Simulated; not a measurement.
SrN₂:
```yaml
crystal:
  lattice:
    - [-1.90282, 1.90282, 3.13634]
    - [1.90282, -1.90282, 3.13634]
    - [1.90282, 1.90282, -3.13634]
  atoms:
    - { symbol: Sr, position: [0.00000, 0.00000, 0.00000] }
    - { symbol: N, position: [0.59909, 0.59909, 0.00000] }
    - { symbol: N, position: [0.40091, 0.40091, 0.00000] }
```

Relaxed with r²SCAN. Special points in fractions of this cell's reciprocal vectors: Γ (0.000, 0.000, 0.000); X (0.000, 0.000, 0.500); P (0.250, 0.250, 0.250); N (0.000, 0.500, 0.000); M (0.500, 0.500, -0.500); S (0.342, 0.658, -0.342); S0 (-0.342, 0.342, 0.342); R (-0.184, 0.184, 0.500); G (0.500, 0.500, -0.184).

Problem. List the band energies nearest the Fermi level at these points for r²SCAN (plane waves, PAW).

Solution. In eV from the Fermi level; about four levels below and three above (degenerate sets whole), none deeper than 8.9 eV; points with the same levels are listed once.

| k | below | above |
|---|---|---|
| Γ | -6.62 -6.62 -1.04 -1.04 | 2.34 2.78 5.20 |
| X | -7.14 -6.98 -6.68 -2.70 | 1.01 5.49 6.97 |
| P | -6.99 -6.99 -6.22 -0.99 -0.99 | 5.63 6.50 6.50 |
| N | -7.82 -7.39 -6.26 -0.10 | 0.56 3.82 5.02 |
| M | -6.86 -6.86 -6.40 | 0.77 1.30 1.30 |
| S | -7.60 -7.24 -6.61 | 0.34 0.93 2.69 |
| R | -7.40 -7.11 -6.70 -1.47 | 1.11 4.33 6.08 |

Space group I4/mmm (MoSi2 or CaC2 type). The workflow started from a Materials Project entry (that database holds measured and hypothetical structures alike); the Crystallography Open Database copy checked does not list it. Whether it is the stable phase at ambient conditions was not checked. The cell was relaxed with r²SCAN under the symmetry of its start; whether a distortion lowers the energy is not shown. Spin–orbit coupling is left out wherever it is not named.

Potentials: the later of the program's two PAW sets.
